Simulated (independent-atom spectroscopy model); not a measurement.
## Electron backscattering and penetration of ScIn₃

Material: ScIn₃, density 7.289 g/cm³ (from a cell in the Crystallography Open Database). Simulated by single-scattering Monte Carlo in a thick homogeneous target (6000 tracks per energy, so values carry statistical noise): Dirac partial-wave elastic cross sections of free atoms and continuous slowing down by the Joy-Luo formula, without straggling or secondary electrons. Tracks are followed down to 3 % of the beam energy or 100 eV, whichever is larger.

Beam tilt 0° from the normal.

```
beam (keV)  backscatter coefficient  mean exit energy / beam energy  depth holding 99 % of tracks (nm)  median deposition depth (nm)  radius holding 90 % of exits (nm)
         2                     0.37                            0.72                                 41                            12                                 18
        15                     0.38                            0.73                                820                           240                                450
        50                     0.40                            0.74                               5800                          1700                               3100
```

Run: 1.6 s of CPU time on 1 thread of Intel(R) Xeon(R) Processor @ 2.60GHz (shared host), peak memory 0.87 GiB.
